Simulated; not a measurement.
CrCdF6:
```
CELL_PARAMETERS angstrom
      2.55883     1.47734     4.69225
     -2.55883     1.47734     4.69225
      0.00000    -2.95468     4.69225
ATOMIC_POSITIONS crystal
  Cd 0.50000 0.50000 0.50000
  Cr 0.00000 0.00000 0.00000
  F  0.21572 0.63499 0.92330
  F  0.92330 0.21572 0.63499
  F  0.63499 0.92330 0.21572
  F  0.78428 0.36501 0.07670
  F  0.07670 0.78428 0.36501
  F  0.36501 0.07670 0.78428
```
Starting moments (μB, in the order of the atoms Cd Cr F F F F F F): 0.0 1.8 0.0 0.0 0.0 0.0 0.0 0.0.

Relaxed with r²SCAN. Special points in fractions of this cell's reciprocal vectors: Γ (0.000, 0.000, 0.000); T (0.500, 0.500, 0.500); H2 (0.767, 0.233, 0.500); H0 (0.500, -0.233, 0.233); L (0.500, 0.000, 0.000); S0 (0.366, -0.366, 0.000); S2 (0.634, 0.000, 0.366); F (0.500, 0.000, 0.500).

Q: List the band energies nearest the valence-band maximum at these points for r²SCAN in a plane-wave PAW code.

A: In eV from the valence-band maximum; about four levels below and three above (degenerate sets whole), none deeper than 8.9 eV; points with the same levels are listed once.

```
k                       below           above
----  -----------------------  --------------
Γ ↑   -2.07 -2.07 -0.04 -0.04  0.71 3.95 3.95
T ↑   -1.99 -1.99 -0.16 -0.16  0.77 3.73 3.73
H2 ↑  -2.03 -1.81 -0.17 -0.10  0.85 3.45 3.79
L ↑   -2.05 -1.90 -0.31 -0.07  0.78 3.63 3.77
S0 ↑  -1.95 -1.83 -0.18 -0.10  0.84 3.43 3.83
F ↑    -1.92 -1.76 -0.27 0.00  0.86 3.29 3.94
Γ ↓   -2.33 -2.33 -1.97 -1.97  2.15 3.55 3.55
T ↓   -2.19 -2.19 -1.95 -1.95  2.20 3.52 3.52
H2 ↓  -2.41 -2.11 -1.98 -1.71  2.25 3.37 3.50
L ↓   -2.22 -2.19 -2.00 -1.87  2.19 3.41 3.52
S0 ↓  -2.35 -2.23 -1.91 -1.72  2.24 3.37 3.49
F ↓   -2.44 -2.27 -1.88 -1.66  2.25 3.27 3.53
```

Space group R-3. The workflow started from an entry of the Crystallography Open Database (COD). Its standing as an ambient phase is unchecked. Symmetry was held in the r²SCAN relaxation; its stability against distortions is not shown here. Spin order of the final state: ferromagnetic, the only order run, not a proven ground state. The cell computed holds one magnetic atom, so no antiferromagnetic order was within reach. Other orbital occupations within this spin state were not tried. No Hubbard U is applied. Scalar-relativistic: spin–orbit coupling is off unless named, which matters more the heavier the elements.

Potentials: the later of the program's two PAW sets.
